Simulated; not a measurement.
The relaxed structure here is a generated cell of ZrSi2: the first start was made by placing the elements on the sites of a structure type, and the end was not matched to a known phase here, so it may be hypothetical.

The end point of a relaxation of ZrSi$_{2}$. Space group Fd-3m (No. 227). These are r2SCAN (plane waves to 500 eV, PAW, scalar-relativistic) values and carry that method's errors.

```cif
data_Si32Zr16
_chemical_formula_sum 'Zr16 Si32'
_space_group_name_H-M_alt 'Fd-3m :1'
_space_group_IT_number 227
_space_group_name_Hall 'F 4d 2 3 -1d'
_cell_length_a 9.56271
_cell_length_b 9.56271
_cell_length_c 9.56271
_cell_angle_alpha 90.000
_cell_angle_beta 90.000
_cell_angle_gamma 90.000
loop_
_atom_site_label
_atom_site_type_symbol
_atom_site_symmetry_multiplicity
_atom_site_Wyckoff_symbol
_atom_site_fract_x
_atom_site_fract_y
_atom_site_fract_z
_atom_site_occupancy
Zr1 Zr 16 c 0.12500 0.12500 0.12500 1
Si1 Si 32 e 0.41065 0.41065 0.41065 1
```
(The calculation used a cell of 12 atoms; values per cell refer to that cell.)

* **Volume per atom**: 18.22 Å³
* **Band gap**: no gap (metallic)
* **Density of states at the Fermi level**: about 0.63 states/eV/atom (0.05 eV Fermi–Dirac broadening, 7×7×7 k-mesh)
* **Shortest distances**: Si–Si 2.42 Å; Si–Zr 2.77 Å; Zr–Zr 3.38 Å
* **k-mesh**: 7×7×7

Band energies at high-symmetry points (eV from the Fermi level; labels of this space group; no spin-orbit coupling), from −5 eV up to 2.3 eV:

| point | energies |
|---|---|
| Γ | -3.63 -3.63 -2.96 -2.32 -1.10 -1.10 -0.56 -0.56 -0.56 -0.08 -0.08 0.26 0.26 0.26 0.44 0.44 0.44 1.07 1.07 1.07 1.99 1.99 1.99 |
| X | -4.25 -4.25 -3.66 -3.66 -3.59 -3.59 -2.88 -2.88 -2.31 -2.31 -2.20 -2.20 -0.41 -0.41 -0.23 -0.23 0.06 0.06 0.35 0.35 0.68 0.68 1.53 1.53 |
| U | -4.52 -4.51 -4.36 -3.91 -3.29 -3.28 -2.64 -2.50 -2.40 -2.35 -2.18 -2.12 -1.16 -1.08 -0.38 -0.08 0.07 0.12 0.65 1.03 1.04 1.24 1.79 1.93 2.14 2.16 |
| K | -4.52 -4.51 -4.36 -3.91 -3.29 -3.28 -2.64 -2.50 -2.40 -2.35 -2.18 -2.12 -1.16 -1.08 -0.38 -0.08 0.07 0.12 0.65 1.03 1.04 1.24 1.79 1.93 2.14 2.16 |
| L | -4.75 -4.04 -4.04 -3.65 -3.58 -3.58 -2.58 -2.58 -2.06 -1.54 -1.51 -1.51 -0.49 -0.49 -0.34 -0.12 0.13 1.19 1.19 1.24 1.24 2.00 2.00 |
| W | -4.54 -4.54 -4.27 -4.27 -3.12 -3.12 -2.50 -2.50 -2.47 -2.47 -1.99 -1.99 -1.16 -1.16 -0.77 -0.77 0.57 0.57 0.69 0.69 1.36 1.36 1.72 1.72 2.12 2.12 |

The run was not spin-polarised, so magnetic order was not tested.

The run could not lose the symmetry of its start, so the end can be a saddle point.
